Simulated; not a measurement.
CuI (zinc blende) was relaxed and computed twice (plane waves, PAW), once with PBE and once with r²SCAN.

|  | run 1 | run 2 |
|---|---|---|
| cell | a = b = c = 6.021 Å, α = β = γ = 90.00° | a = 6.0777 Å, b = 6.0777 Å, c = 6.0777 Å, α = 90.00°, β = 90.00°, γ = 90.00° |
| gap (eV) | 1.67 | 1.10 |
| ΔH_f (eV/atom) | -0.19 | -0.14 |
| B₀ by P(V) fit (GPa) | 43.8 | 39.1 |
| electron conductivity mass (mₑ) | 0.18 | 0.15 |

**Question.** Which run used which functional?

**Answer.** Run 1 is r²SCAN, run 2 is PBE.

All cells were relaxed under the symmetry of their starts (and spin orders); stability against distortions was not tested throughout. Named crystals with no word on spin ran without spin polarisation. Scalar-relativistic: spin–orbit coupling is off unless named, which matters more the heavier the elements.

Potentials: the earlier of the program's two PAW sets. The files were generated under PBE; for other functionals the program regenerates the frozen cores, and for LDA and PBEsol the local potential too.

The program is a plane-wave DFT code.

Formation energies count from the lowest solids of the elements computed at the same level, not from gases.
